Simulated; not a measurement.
AgSbTe$_{2}$ in space group R-3m (No. 166; Ag on 3b, Sb on 3a, Te on 6c) at seven volumes, PBE in a plane-wave PAW code, shape and atoms relaxed at each. One row is withheld.

```
V (Å³/atom)  P (GPa)
-----------  -------
26.069          5.95
26.928          3.59
27.788          1.62
28.647          0.00
29.507         -1.31
30.366         -2.39
31.226             ?
```

Task: Fit the shown pressures and predict the withheld one.

Result: P = (3/2)B₀(x^(7/2) − x^(5/2))[1 + (3/4)(B′ − 4)(x − 1)] with x = (V₀/V)^(2/3). Least squares on the six rows gives V₀ = 28.654 Å³/atom, B₀ = 48.5 GPa, B′ = 5.55. At V = 31.226, x = 0.9443 and P = -3.28 GPa. The run itself gave -3.30 GPa.

The first step of the workflow began from a Materials Project structure, measured or hypothetical; the Crystallography Open Database files this formula in space group No. 166, but the cells were not matched. Whether it is the stable phase at ambient conditions was not checked. The PBE relaxation kept the symmetry of its start; whether a distortion lowers the energy is not shown. No spin polarisation was allowed. Spin–orbit coupling is left out wherever it is not named.

Potentials: the later of the program's two PAW sets.
